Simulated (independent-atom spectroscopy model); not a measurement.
Model calculation of the angle-resolved photoelectron peak ratio of a uniform film on a substrate, with effective attenuation lengths from TPP-2M inelastic mean free paths (nominal band gaps) corrected for elastic scattering by the single-scattering albedo, Dirac-Hartree-Slater cross sections, magic-angle geometry in the dipole approximation. Angles are from the surface normal. Film HfN (13.8 g/cm³) on SrTiO₃ (5.12 g/cm³), photon energy 1486.7 eV, peaks Hf 4d5/2 (film) and O 1s (substrate).

Attenuation lengths: 1.44 nm for the film peak in the film, 1.15 nm for the substrate peak in the film and 1.58 nm in the substrate.

Problem. The model is R = R∞·[1 − exp(−d/(L_f cos θ))]/exp(−d/(L_s cos θ)), with L_f and L_s the lengths of the film and substrate peaks in the film, and R∞ = 2.369 the ratio of the two bulk signals. How thick is the film?

```
emission angle (°)  film/substrate ratio
                 0                  1.13
                10                  1.15
                20                  1.22
                30                  1.36
                40                  1.61
                45                  1.79
                50                  2.06
                55                  2.43
```

Solution. d = 0.52 nm. At normal emission 1 − exp(−d/L_f) = 0.303 and exp(−d/L_s) = 0.636, which gives R ≈ 1.13.
